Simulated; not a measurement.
**Question.** Write an input for a single-point calculation of PaAs3 with PBEsol (scalar-relativistic), a cutoff of 420 eV (density cutoff 4 times that), a Γ-centred 4×4×4 mesh and Gaussian smearing of 0.05 eV, with collinear spin, starting moments 2.00, 0.00, 0.00, 0.00 μB on the atoms in order. Forces, stress and eigenvalues are wanted, and also Löwdin populations. The structure:
```
Pa As
1.0
     4.6275847252    0.0000000000    0.0000000000
     0.0000000000    4.6275847252    0.0000000000
     0.0000000000    0.0000000000    4.6275847252
Pa As
1 3
Direct
  0.0000000000 0.0000000000 0.0000000000
  0.0000000000 0.5000000000 0.5000000000
  0.5000000000 0.5000000000 0.0000000000
  0.5000000000 0.0000000000 0.5000000000
```

**Answer.** 
```yaml
crystal:
  lattice:
    - [4.6275847252, 0.0, 0.0]
    - [0.0, 4.6275847252, 0.0]
    - [0.0, 0.0, 4.6275847252]
  atoms:
    - { symbol: Pa, position: [0.0, 0.0, 0.0], spin: 2.0 }
    - { symbol: As, position: [0.0, 0.5, 0.5] }
    - { symbol: As, position: [0.5, 0.5, 0.0] }
    - { symbol: As, position: [0.5, 0.0, 0.5] }
basis:
  ecutwfc: 420
  ecutrho_ratio: 4
kpoints:
  mp_grid: { grid: [4, 4, 4] }
hamiltonian:
  xc: pbesol
scf:
  occupations: { method: gaussian, width: 0.05 }
output:
  forces: true
  stress: true
  eigenvalues: true
  populations: true
magnetization:
  spin_polarized: true
```

Launched as:
```sh
dft run input.yaml --threads 4 --pin off --max-ram 4096MiB --backend cpu --events-out ev --progress --plain --runs-dir out
```

Run as written, it has 58 valence electrons, 1935 plane waves at Γ, 48 symmetry operations and 10 irreducible k-points; it took 12 SCF iterations in all. It took about 16 core-seconds on a shared host.

The cell came from substitution into a structure type; whether the compound takes it is for experiment to say.
